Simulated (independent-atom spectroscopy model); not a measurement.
X-ray reflectivity of HfN / SiO₂

Calculated: specular X-ray reflectivity by Parratt recursion with Névot-Croce roughness and Henke factors; no beam divergence or background; θ is the grazing angle of incidence, not 2θ. Photon energy 10000 eV; layers from the top.

| layer | density (g/cm³) | thickness (nm) | roughness of its top (nm) |
| --- | --- | --- | --- |
| HfN | 13.26 | 5.67 | 0.71 |
| SiO₂ | 2.2 | substrate | 0.34 |

(θ (°), log₁₀ R): (0.100, -0.04), (0.150, -0.07), (0.200, -0.14), (0.250, -0.23), (0.300, -0.34), (0.350, -0.48), (0.400, -0.65), (0.450, -0.87), (0.500, -1.14), (0.550, -1.47), (0.600, -1.89), (0.650, -2.47), (0.700, -3.51), (0.750, -3.83), (0.800, -3.05), (0.850, -2.80), (0.900, -2.72), (0.950, -2.74), (1.000, -2.83), (1.050, -2.98), (1.100, -3.18), (1.150, -3.45), (1.200, -3.80), (1.250, -4.23), (1.300, -4.53), (1.350, -4.43), (1.400, -4.24), (1.450, -4.13), (1.500, -4.09), (1.550, -4.11), (1.600, -4.18), (1.650, -4.29), (1.700, -4.43), (1.750, -4.60), (1.800, -4.77), (1.850, -4.91), (1.900, -5.02), (1.950, -5.07), (2.000, -5.09), (2.050, -5.11), (2.100, -5.14), (2.150, -5.19), (2.200, -5.26), (2.250, -5.34), (2.300, -5.43), (2.350, -5.52), (2.400, -5.62), (2.450, -5.71), (2.500, -5.79), (2.550, -5.86), (2.600, -5.92), (2.650, -5.99), (2.700, -6.05), (2.750, -6.12), (2.800, -6.20), (2.850, -6.27), (2.900, -6.35), (2.950, -6.43), (3.000, -6.51), (3.050, -6.58)

The reflectivity stays below one half from 0.3° on. Away from its ends the grid shows 2 minima deeper than 0.02 in log₁₀ R, and log₁₀ R is -6.6 at 3.05°.
